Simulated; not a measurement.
An unnamed-code run. Input:

Unnamed-code input:
```yaml
crystal:
  lattice:
    - [-2.1, 2.1, 3.1]
    - [2.1, -2.1, 3.1]
    - [2.1, 2.1, -3.1]
  atoms:
    - { symbol: Si, position: [0.0, 0.0, 0.0] }
    - { symbol: C, position: [0.75, 0.25, 0.5] }
    - { symbol: O, position: [0.375, 0.325, 0.45] }
    - { symbol: O, position: [0.875, 0.925, 0.55] }
    - { symbol: O, position: [0.675, 0.125, 0.05] }
    - { symbol: O, position: [0.075, 0.625, 0.95] }
kpoints:
  mp_grid: { grid: [8, 8, 8] }
hamiltonian:
  xc: r2scan
  pseudopotentials: { paw: { folder: ./paw }, kind: paw }
scf:
  occupations: { method: gaussian, width: 0.05 }
relax:
  f_tol: 0.02
  max_steps: 150
  cell: {}
output: { eigenvalues: true }
```

Output (shortened):

```
Relaxation: its limit of steps is 150 (relax.max_steps)
Pseudopotentials: kind: paw
Pseudopotential: Si, paw, valence charge 4
Pseudopotential: C, paw, valence charge 4
Pseudopotential: O, paw, valence charge 6
Functional definition: r2SCAN
Crystal: 6 atoms, lattice volume = 54.684 Å³
Basis set: ecut = 500 eV, 1387 PW (Γ), exchange–correlation on 128×128×128 points (64 copies of the dense FFT grid, shifted against one another)
Bands: 22, of which v1, the nominal top of the filled ones, is band 16 counted from 1 (15 counted from 0)
Symmetry: 4 space group operations
Space group: I-4 (ITA 82), of the structure as read, at distance tolerance 3.8e-5 Å
k-points: 78 of 512 (time reversal used)
PAW frozen core: Si, regenerated for the run's functional
PAW frozen core: C, regenerated for the run's functional
PAW frozen core: O, regenerated for the run's functional
Initial density: superposition of atomic densities (chi_scale 0.1, normalization cell, long waves kept (reshape's long-wave potential 0.01 eV rms))
Initial wavefunctions: pseudopotential atomic-orbital guess
Eigensolver: davidson
Functional: x = r2scan, c = r2scan; τ floored in thin density (d = 2e-4 eV/Å³)
all-band conjugate gradients solve this SCF's bands
SCF 1 converged in 8 iterations: F = -3163.398699 eV  dr2 = 3.92e-9
relax step   1: F+E_penalty+E_count = -3163.39869933 eV  Δ(F+E_penalty+E_count) = +0.000e0 eV  max|allowed force component| = 5.801e0 eV/Å  Δτ_max = 0.0000 Å  P = +3.718 GPa  Ω = 54.684 Å³  (8 SCF iters, dr2 threshold 1.00e-7 eV, accepted)
density extrapolation: transplant  |δρ|_rms = 9.879e-2 e/Å³  SAD shift = 2.979e-1 e/Å³
Crystal: 6 atoms, lattice volume = 57.442 Å³
Basis set: ecut = 500 eV, 1451 PW (Γ), exchange–correlation on 128×128×128 points (64 copies of the dense FFT grid, shifted against one another)
Initial density: handed on by an earlier stage of this run
Initial wavefunctions: those handed on with the density
SCF 2 converged in 7 iterations: F = -3165.694861 eV  dr2 = 4.82e-8
relax step   2: F+E_penalty+E_count = -3165.69486128 eV  Δ(F+E_penalty+E_count) = -2.296e0 eV  max|allowed force component| = 2.774e0 eV/Å  Δτ_max = 0.1355 Å  P = -2.728 GPa  Ω = 57.442 Å³  energy of the carried Pulay correction = -2.354e-3 eV  (7 SCF iters, …
density extrapolation: transplant  |δρ|_rms = 9.085e-2 e/Å³  SAD shift = 4.245e-1 e/Å³
Crystal: 6 atoms, lattice volume = 59.516 Å³
Basis set: ecut = 500 eV, 1467 PW (Γ), exchange–correlation on 128×128×128 points (64 copies of the dense FFT grid, shifted against one another)
SCF 3 converged in 7 iterations: F = -3165.569192 eV  dr2 = 9.21e-8
relax step   3: F+E_penalty+E_count = -3165.56919221 eV  Δ(F+E_penalty+E_count) = +1.257e-1 eV  max|allowed force component| = 4.343e0 eV/Å  Δτ_max = 0.1962 Å  P = +18.731 GPa  Ω = 59.516 Å³  energy of the carried Pulay correction = -4.046e-3 eV  (7 SCF …
density extrapolation: transplant  |δρ|_rms = 8.862e-2 e/Å³  SAD shift = 2.272e-1 e/Å³
Crystal: 6 atoms, lattice volume = 60.636 Å³
Basis set: ecut = 500 eV, 1515 PW (Γ), exchange–correlation on 128×128×128 points (64 copies of the dense FFT grid, shifted against one another)
SCF 4 converged in 9 iterations: F = -3166.323957 eV  dr2 = 5.34e-12
relax step   4: F+E_penalty+E_count = -3166.32395734 eV  Δ(F+E_penalty+E_count) = -6.291e-1 eV  max|allowed force component| = 6.661e-1 eV/Å  Δτ_max = 0.0960 Å  P = -2.672 GPa  Ω = 60.636 Å³  energy of the carried Pulay correction = -4.933e-3 eV  (9 SCF iters, accepted)
density extrapolation: transplant  |δρ|_rms = 8.633e-2 e/Å³  SAD shift = 6.761e-2 e/Å³
Crystal: 6 atoms, lattice volume = 61.325 Å³
SCF 5 converged in 6 iterations: F = -3166.362796 eV  dr2 = 7.27e-8
relax step   5: F+E_penalty+E_count = -3166.36279600 eV  Δ(F+E_penalty+E_count) = -3.884e-2 eV  max|allowed force component| = 4.835e-1 eV/Å  Δτ_max = 0.0308 Å  P = -1.289 GPa  Ω = 61.325 Å³  energy of the carried Pulay correction = -5.470e-3 eV  (6 SCF …
density extrapolation: transplant  |δρ|_rms = 8.585e-2 e/Å³  SAD shift = 5.834e-2 e/Å³
Crystal: 6 atoms, lattice volume = 61.985 Å³
Basis set: ecut = 500 eV, 1563 PW (Γ), exchange–correlation on 128×128×128 points (64 copies of the dense FFT grid, shifted against one another)
SCF 6 converged in 6 iterations: F = -3166.389098 eV  dr2 = 5.74e-8
relax step   6: F+E_penalty+E_count = -3166.38909787 eV  Δ(F+E_penalty+E_count) = -2.630e-2 eV  max|allowed force component| = 1.844e-1 eV/Å  Δτ_max = 0.0265 Å  P = +0.319 GPa  Ω = 61.985 Å³  energy of the carried Pulay correction = -5.979e-3 eV  (6 SCF …
density extrapolation: transplant  |δρ|_rms = 8.521e-2 e/Å³  SAD shift = 9.471e-3 e/Å³
Crystal: 6 atoms, lattice volume = 62.123 Å³
SCF 7 converged in 4 iterations: F = -3166.390656 eV  dr2 = 2.07e-7
relax step   7: F+E_penalty+E_count = -3166.39065613 eV  Δ(F+E_penalty+E_count) = -1.558e-3 eV  max|allowed force component| = 3.607e-2 eV/Å  Δτ_max = 0.0043 Å  P = -0.048 GPa  Ω = 62.123 Å³  energy of the carried Pulay correction = -6.084e-3 eV  (4 SCF …
density extrapolation: transplant  |δρ|_rms = 8.514e-2 e/Å³  SAD shift = 4.093e-3 e/Å³
Crystal: 6 atoms, lattice volume = 62.169 Å³
SCF 8 converged in 4 iterations: F = -3166.390829 eV  dr2 = 7.87e-8
relax step   8: F+E_penalty+E_count = -3166.39082903 eV  Δ(F+E_penalty+E_count) = -1.729e-4 eV  max|allowed force component| = 2.647e-3 eV/Å  Δτ_max = 0.0018 Å  P = -0.020 GPa  Ω = 62.169 Å³  energy of the carried Pulay correction = -6.119e-3 eV  (4 SCF …
Crystal: 6 atoms, lattice volume = 62.169 Å³
Basis set: ecut = 500 eV, 1563 PW (Γ), exchange–correlation on 144×144×144 points (64 copies of the dense FFT grid, shifted against one another)
Initial wavefunctions: pseudopotential atomic-orbital guess (no wavefunctions were taken with the density)
SCF 9 converged in 6 iterations: F = -3166.396605 eV  dr2 = 3.11e-11
relax step   9: F+E_penalty+E_count = -3166.39660528 eV  Δ(F+E_penalty+E_count) = -5.776e-3 eV  max|allowed force component| = 4.087e-3 eV/Å  Δτ_max = 0.0000 Å  P = -0.054 GPa  Ω = 62.169 Å³  stress off target by 8.56e-2 GPa  SCF on the basis re-selected at …
density extrapolation: transplant  |δρ|_rms = 8.511e-2 e/Å³  SAD shift = 8.949e-4 e/Å³
Crystal: 6 atoms, lattice volume = 62.148 Å³
SCF 10 converged in 4 iterations: F = -3166.396641 eV  dr2 = 4.17e-9
relax step  10: F+E_penalty+E_count = -3166.39664081 eV  Δ(F+E_penalty+E_count) = -3.553e-5 eV  max|allowed force component| = 2.318e-3 eV/Å  Δτ_max = 0.0003 Å  P = +0.008 GPa  Ω = 62.148 Å³  energy of the carried Pulay correction = +1.907e-5 eV  (4 SCF …
Crystal: 6 atoms, lattice volume = 62.148 Å³
SCF 11 converged in 4 iterations: F = -3166.396615 eV  dr2 = 3.01e-11
relax step  11: F+E_penalty+E_count = -3166.39661539 eV  Δ(F+E_penalty+E_count) = +2.543e-5 eV  max|allowed force component| = 2.297e-3 eV/Å  Δτ_max = 0.0000 Å  P = +0.008 GPa  Ω = 62.148 Å³  stress off target by 1.94e-2 GPa  SCF on the basis re-selected at …
SCF converged after 4 iterations
Stability not checked: this state was not tested for a lower state beside it, because too few of the mixer's solves of this state at the end of the SCF gave a …
Free energy (F): -3166.396615 eV
Harris-Foulkes:  -3166.396615 eV  (|F-HF|=1.23e-11)
Internal energy: -3166.396615 eV  (E = F + TS)
E sigma→0 (E₀):  -3166.396615 eV
Fermi energy:    6.603191 eV
--- Per-component energies (eV) ---
  E_band       = -167.058173
  E_kinetic    = 820.489921
  E_local      = -2031.146750  (includes V_loc(G=0)·N_el)
  E_nonlocal   = 250.947687
  E_hartree    = 739.173194
  E_xc         = -383.269780
  E_vxc        = -525.812362  (∫ρ·V_xc dr)
  E_paw        = -1281.782255  (= ΣΔE_a)
  E_vpaw       = -193.057985  (= ΣTr[D̂ρ^β])
  E_aug_tail   = 0.001114  (compensation charges beyond the density's cutoff)
  E_vtau       = 33.173866  (kinetic-family band-sum trace: ∫τ·v_τ [+ j·A + Jᵃ·Aᵃ] dr)
  E_ewald      = -1280.580775
  E_core_change = -0.228972  (= ΣΔE_core)
  E_smearing   =  0.000000  (= −TS)
  E_closure    =  0.000000  (closes the sum)
  Σ components = -3166.396615   (vs F -3166.396615, Δ=0.00e0)
--- Forces (eV/Å), atoms counted from 1 ---
  atom   1  Si     0.00000000     0.00000000     0.00000000
  atom   2  C      0.00000000     0.00000000     0.00000000
  atom   3  O      0.00106327     0.00229727     0.00194293
  atom   4  O     -0.00106327    -0.00229727     0.00194293
  atom   5  O      0.00229727    -0.00106327    -0.00194293
  atom   6  O     -0.00229727     0.00106327    -0.00194293
  max |Σ_I F_I| component: 8.33e-17 eV/Å
--- Stress (GPa, compression-positive) ---
        0.002772      -0.000005       0.000000
        0.000005       0.002772       0.000000
        0.000000       0.000000       0.019361
  P = ⅓ Tr σ = 0.0083 GPa (0.083 kbar)
  The stress holds the Pulay correction. Without it, at fixed plane waves, as pw.x and ABINIT print it: P = -0.1311 GPa
  The stress includes an estimate of the error left by incomplete SCF convergence (largest component  0.0000 GPa …
--- Band table (eV; the first three rows and the last of 78) ---
  k-point 0: bands = ["-20.4607", "-16.3380", "-16.3380", "-16.0744", "-9.1459", "-5.0650", "-5.0650", "-4.3429", "-0.7527", "0.3577", "0.8201", "1.5328", "1.5328", "1.7178", "2.3161", "2.3161", "10.5537", "11.9688", "14.1693", "14.1693", "15.5239", "16.8749"]…
  k-point 1: bands = ["-20.3924", "-16.4784", "-16.3510", "-16.1041", "-8.9443", "-5.2228", "-4.9456", "-4.2536", "-0.7968", "0.4312", "0.8834", "1.2814", "1.4940", "1.6128", "2.3256", "2.3508", "10.9760", "12.1620", "13.8396", "14.1470", "15.4756", "16.5342"]…
  k-point 2: bands = ["-20.2110", "-16.8147", "-16.3777", "-16.1868", "-8.4135", "-5.5942", "-4.6331", "-4.1008", "-0.8786", "0.4422", "0.6177", "0.9541", "1.4193", "1.6897", "2.3701", "2.4288", "11.8942", "12.5022", "13.2634", "14.3933", "15.2485", "15.9722"]…
  k-point 77: bands = ["-19.8704", "-17.3039", "-16.4461", "-16.4461", "-6.8922", "-5.6775", "-4.2431", "-4.2431", "-0.5411", "-0.4372", "0.1298", "0.5319", "0.5319", "1.4024", "2.6524", "2.6524", "12.9808", "12.9969", "12.9969", "13.4635", "14.5696", "17.1353"]
  band table: 22 of 22 bands, residual norms ≤ 1.0e-3 eV
--- Relaxed structure (9 steps of the walk, 8 accepted, 2 SCFs on fresh bases) ---
  F+E_penalty+E_count = -3166.39661539 eV   max|allowed force component| = 2.297e-3 eV/Å   (the final SCF, on the basis selected at the relaxed cell)
to start a new deck from the relaxed geometry:
  cell:  # Å, volume = 62.1482 Å³
    - [-2.178011341754374, 2.178011341754374, 3.2752772822753804]
    - [2.178011341754374, -2.178011341754374, 3.2752772822753804]
    - [2.178011341754374, 2.178011341754374, -3.2752772822753804]
  atoms:
    - { symbol: Si, position: [0.0, 1.3962642033141862e-18, 1.3423455468868166e-18] }
    - { symbol: C, position: [0.7500000000000001, 0.24999999999999994, 0.5000000000000001] }
    - { symbol: O, position: [0.412830036278963, 0.2768307884518122, 0.42634654822675266] }
    - { symbol: O, position: [0.8504842402250596, 0.9864834880522103, 0.5736534517732472] }
    - { symbol: O, position: [0.7231692115481876, 0.14951575977494036, 0.13599924782715073] }
    - { symbol: O, position: [0.013516511947789633, 0.587169963721037, 0.8640007521728491] }
```

Cost: very roughly 6 core-minutes on shared cores.

The start of the workflow was typed in or built on a structure type; neither database checked (COD, Materials Project) lists it. Whether it is the stable phase at ambient conditions was not checked. Symmetry was held in the r²SCAN relaxation; whether a distortion lowers the energy is not shown.

Potentials: the earlier of the program's two PAW sets. The files were generated under PBE; for other functionals the program regenerates the frozen cores, and for LDA and PBEsol the local potential too.

The unnamed code is a plane-wave DFT program.
